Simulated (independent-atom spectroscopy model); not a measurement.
## X-ray reflectivity of MgO / SrTiO₃

Simulated: specular X-ray reflectivity by Parratt recursion with Névot-Croce roughness and Henke factors; no beam divergence or background; θ is the grazing angle of incidence, not 2θ. Photon energy 8047.8 eV; layers from the top.

```csv
layer,density (g/cm³),thickness (nm),roughness of its top (nm)
MgO,3.17,5.98,0.38
SrTiO₃,5.12,substrate,0.72
```

```tsv
θ (°)	log₁₀ R
0.1	-0.01
0.15	-0.01
0.2	-0.02
0.25	-0.03
0.3	-0.11
0.35	-1.22
0.4	-2.14
0.45	-2.86
0.5	-2.83
0.55	-2.67
0.6	-2.60
0.65	-2.61
0.7	-2.67
0.75	-2.76
0.8	-2.89
0.85	-3.04
0.9	-3.23
0.95	-3.44
1	-3.67
1.05	-3.91
1.1	-4.13
1.15	-4.26
1.2	-4.29
1.25	-4.26
1.3	-4.23
1.35	-4.22
1.4	-4.24
1.45	-4.29
1.5	-4.36
1.55	-4.45
1.6	-4.56
1.65	-4.69
1.7	-4.82
1.75	-4.96
1.8	-5.08
1.85	-5.17
1.9	-5.23
1.95	-5.27
2	-5.30
2.05	-5.32
2.1	-5.36
2.15	-5.41
2.2	-5.46
2.25	-5.53
2.3	-5.61
2.35	-5.70
2.4	-5.78
2.45	-5.87
2.5	-5.95
2.55	-6.03
```

The reflectivity stays below one half from 0.35° on. Away from its ends the grid shows 2 minima deeper than 0.02 in log₁₀ R, and log₁₀ R is -6.0 at 2.55°.
